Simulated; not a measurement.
With r²SCAN (plane waves, PAW), CoPtO2 in the trigonal phase (R-3m; Pt on 3a, Co on 3b, O on 6c) relaxes to a = 2.821 Å, c = 17.803 Å. Pt has 2 nearest neighbours from 2.00 Å (linear); Co has 6 nearest neighbours from 1.89 Å (octahedral); O has 4 nearest neighbours from 1.89 Å (tetrahedral). Its formation energy from the elements is -1.06 eV/atom, with no fitted shifts.

Electronic character: metallic (no gap).

The cell was relaxed with r²SCAN under the symmetry of its start. The workflow began spin-polarised and lost its moments. No Hubbard U is applied. The compound may be a true metal, but semilocal functionals without U, or a wrong spin order, can also close a gap. The references are the lowest solids computed at this level, not always the standard phases (solids in place of the gases). Scalar-relativistic: spin–orbit coupling is off unless named, which matters more the heavier the elements.

Potentials: the later of the program's two PAW sets.
